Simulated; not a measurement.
Bi2Te3: ²⁰⁹Bi nuclear quadrupole resonance

Cell: an entry of the Crystallography Open Database (COD), its atoms then relaxed with PBE in this cell.

```
Bi Te
1.0
     2.19300    1.26613   10.16567
    -2.19300    1.26613   10.16567
     0.00000   -2.53226   10.16567
Bi Te
2 3
Direct
  0.39998 0.39998 0.39998
  0.60002 0.60002 0.60002
  0.00000 0.00000 0.00000
  0.20979 0.20979 0.20979
  0.79021 0.79021 0.79021
```

Atom numbers follow the list; atoms alike are taken as one site, whose name carries the number of the first.

Level of theory: DFT, r2SCAN, plane waves and PAW, scalar-relativistic, 500 eV cutoff, Γ-centred 12×12×12 k-points, Fermi–Dirac smearing 0.02 eV.

²⁰⁹Bi: I = 9/2, Q = -516.0 mb (year-2017 value). Static lattice, zero field.

**Question.** The simulated lines lie at 1.78, 3.56, 5.34, 7.12 MHz. What are |C_Q|, η and |V_zz| at Bi?

**Answer.** For I = 9/2 and η = 0 the lines are |C_Q|/24 times 1, 2, 3 and 4; η shifts the lowest up most. Here |C_Q| = 42.7 MHz, η = 0.00 and |V_zz| = 3.43 × 10²¹ V/m². The calculation gives V_zz positive; the lines don't show the sign. The site has 6 Te at 3.07–3.25 Å.

An axis of threefold or higher order runs through Bi, so V_zz lies along it and η is zero.

Spin–orbit coupling is left out, which by the program's warning shifts gradients at and beside heavy atoms such as Bi by some per cent, and by up to a factor of two. Newer work puts Q(²⁰⁹Bi) near −420 mb, which would lower these couplings by about a fifth.

Time and hardware: the run behind this (5 atoms in its input) took 3.2 min of wall time on one thread of Intel Xeon Platinum 8259CL (Skylake/Cascade Lake), with a peak memory of 1.6 GiB. Launch command: `dft run input.yaml --threads 1 --pin off --max-ram 3072MiB --backend cpu --events-out ev --progress --plain --runs-dir out`. The host was shared, and the program was a development build.
